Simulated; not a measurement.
## GdTaO₄

Method: PBE, scalar-relativistic; collinear spin; PAW, 420 eV, Γ-centred 6×6×6 mesh, 0.05 eV Gaussian smearing. The datasets are the program's generated set soft_2.

```
CELL_PARAMETERS angstrom
5.16182 0.00000 0.60596
0.00000 5.58494 0.00000
0.00051 0.00000 5.38584
ATOMIC_POSITIONS crystal
Gd 0.50000 0.23250 0.25000
Gd 0.50000 0.76750 0.75000
Ta 0.00000 0.68928 0.25000
Ta 0.00000 0.31072 0.75000
O 0.22765 0.56565 0.49622
O 0.77235 0.56565 0.00378
O 0.77235 0.43435 0.50378
O 0.22765 0.43435 0.99622
O 0.24788 0.90886 0.10486
O 0.75212 0.90886 0.39514
O 0.75212 0.09114 0.89514
O 0.24788 0.09114 0.60486
```

The chain of runs began from a cell as deposited in COD, expanded in volume. The database's entry of this formula in the relaxed cell's space group, P2/c, has axes of 5.168 × 5.356 × 5.506 Å and 12.61 Å³/atom (1981), the relaxed one 5.197 × 5.386 × 5.585 Å and 12.94.

Magnetic state: ferromagnetic, site spin moments Gd 6.82 μB.

The cell has space group P2/c (read at 0.01 Å). In it the stress is 0.01, -0.01, 0.00, 0.00, 0.01, 0.00 GPa and the largest force component 0.003 eV/Å. Each change below starts from this cell, without further relaxation. Stress is in GPa, positive in compression, in the order xx, yy, zz, yz, xz, xy; energies are counted from the cell above.

Problem. What happens when atom 5 (O) is moved by 0.12 Å along z?

Solution. The energy changes by 91.1 meV per cell, and the force on it along the shift is -1.486 eV/Å (−F/u = 12.38 eV/Å²). Stress: -0.19, 0.32, -0.65, -0.06, -0.44, 0.43. The gap on the mesh goes from 3.33 eV to 3.35 eV.
```tsv
atom	Fx (eV/Å)	Fy	Fz
Gd1	0.023	-0.009	0.021
Gd2	0.082	0.053	0.147
Ta3	0.102	-0.231	0.495
Ta4	0.196	0.051	0.128
O5	-0.533	0.370	-1.486
O6	0.077	0.107	0.226
O7	0.131	0.024	-0.142
O8	0.016	-0.022	0.534
O9	-0.083	-0.136	0.179
O10	0.136	-0.092	-0.155
O11	-0.161	-0.054	0.105
O12	0.015	-0.062	-0.053
```
In a harmonic crystal the energy would rise by −½F·u = ½ × 12.38 × 0.12² eV = 89.1 meV, which matches.

Problem. What happens when atom 9 (O) is moved by 0.12 Å along x?

Solution. The energy changes by 93.4 meV per cell, and the force on it along the shift is -1.500 eV/Å (−F/u = 12.50 eV/Å²). Stress: -1.27, -1.00, -0.14, 0.48, 0.59, -1.05. The gap on the mesh goes from 3.33 eV to 3.35 eV.
| atom | Fx (eV/Å) | Fy | Fz |
| --- | --- | --- | --- |
| Gd1 | -0.028 | -0.018 | -0.078 |
| Gd2 | 0.042 | 0.002 | -0.010 |
| Ta3 | 0.749 | 0.592 | -0.224 |
| Ta4 | 0.073 | -0.088 | 0.044 |
| O5 | -0.146 | 0.021 | -0.095 |
| O6 | 0.163 | 0.054 | 0.146 |
| O7 | 0.151 | 0.151 | -0.149 |
| O8 | -0.078 | 0.058 | 0.016 |
| O9 | -1.500 | -0.793 | 0.552 |
| O10 | 0.411 | -0.092 | -0.151 |
| O11 | 0.227 | 0.074 | -0.048 |
| O12 | -0.064 | 0.039 | -0.001 |
In a harmonic crystal the energy would rise by −½F·u = ½ × 12.50 × 0.12² eV = 90.0 meV, close to the run's value; the rest is anharmonic or numerical.

Problem. What stress follows from an engineering strain of 1 % in xx, atoms carried along?

Solution. -3.65, -1.46, -1.34, 0.00, 0.24, 0.00 GPa; the energy changes by 17.7 meV per cell. The gap on the mesh goes from 3.33 eV to 3.31 eV.
| atom | Fx (eV/Å) | Fy | Fz |
| --- | --- | --- | --- |
| Gd1 | 0.000 | -0.007 | 0.000 |
| Gd2 | 0.000 | 0.007 | 0.000 |
| Ta3 | 0.000 | 0.144 | 0.000 |
| Ta4 | 0.000 | -0.144 | 0.000 |
| O5 | -0.160 | -0.017 | -0.037 |
| O6 | 0.160 | -0.017 | 0.037 |
| O7 | 0.160 | 0.017 | 0.037 |
| O8 | -0.160 | 0.017 | -0.037 |
| O9 | -0.122 | -0.118 | 0.055 |
| O10 | 0.122 | -0.118 | -0.055 |
| O11 | 0.122 | 0.118 | -0.055 |
| O12 | -0.122 | 0.118 | 0.055 |
The change of the stress over the strain gives a clamped-atom stiffness of about 366 GPa for this component, a secant value that lies under the elastic constant in tension and over it in compression, by several per cent for each per cent of strain.
In a harmonic crystal the energy would rise by V(½Cε² − σ₀ε), with σ₀ the stress of the unstrained cell, = 17.7 meV, which matches.

Semilocal functionals without a U place occupied f levels too high and empty ones too low, so gaps that touch them come out too small. Spin–orbit coupling, which matters for such heavy elements, is left out. The run wasn't fully tested for a lower electronic state. Site moments are of spin, integrated over atomic spheres.

Time and hardware: 4 timed runs behind this (inputs of 12 atoms) took 49 s to 2.4 min of wall time each, on 4 threads of Arm Neoverse V2. Launch command: `dft run input.yaml --threads 4 --pin off --max-ram 8192MiB --backend cpu --events-out ev --progress --plain --runs-dir out`. The hosts were shared, so the times are rough. The program was a development build.
